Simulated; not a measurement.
Starting cell, Na2Se (anti-fluorite):

```xyz
3
Lattice="0.0000 3.3913 3.3913 3.3913 0.0000 3.3913 3.3913 3.3913 0.0000" Properties=species:S:1:pos:R:3 pbc="T T T"
Na     1.6957     1.6957     1.6957
Na     5.0870     5.0870     5.0870
Se     0.0000     0.0000     0.0000
```

In this cell atom 2 (Na, nearest neighbour Se at 2.937 Å; its periodic images, 4.8 Å or more away, move with it) is moved by s along Cartesian z, unit vector (0.000, 0.000, 1.000); all other atoms and the cell stay fixed.

Calculation: r2SCAN (plane waves to 500 eV, PAW, scalar-relativistic). k mesh 7×7×7 (Γ-centred), Fermi-Dirac smearing 0.05 eV. E stands for the smeared free energy. Na2Se was relaxed with its symmetry unable to fall. ΔE is measured from the undisplaced structure.

```json
[
 {"s (Å)": "-0.590", "ΔE (meV/cell)": "withheld"},
 {"s (Å)": "-0.472", "ΔE (meV/cell)": "232"},
 {"s (Å)": "-0.354", "ΔE (meV/cell)": "130"},
 {"s (Å)": "-0.236", "ΔE (meV/cell)": "58"},
 {"s (Å)": "-0.118", "ΔE (meV/cell)": "14"},
 {"s (Å)": "0.000", "ΔE (meV/cell)": "0"},
 {"s (Å)": "0.118", "ΔE (meV/cell)": "14"},
 {"s (Å)": "0.236", "ΔE (meV/cell)": "58"},
 {"s (Å)": "0.354", "ΔE (meV/cell)": "130"},
 {"s (Å)": "0.472", "ΔE (meV/cell)": "232"},
 {"s (Å)": "0.590", "ΔE (meV/cell)": "withheld"}
]
```

### Question
Fit an even polynomial form (powers 2, 4) to the given rows and predict ΔE at s = -0.590.

### Answer
Least squares on the 9 given rows: ΔE = (1035)·s² + (30.12)·s⁴, in meV/cell with s in Å; root-mean-square residual 0.2 meV/cell. At -0.590 the fit gives 364 meV/cell; the calculation gives 364 meV/cell, the same to the digits shown. The quadratic term alone would give 360 meV/cell.

(For displaced atoms, the force is minus the slope of the energy, and its curvature is a force constant, which sets phonon frequencies.)
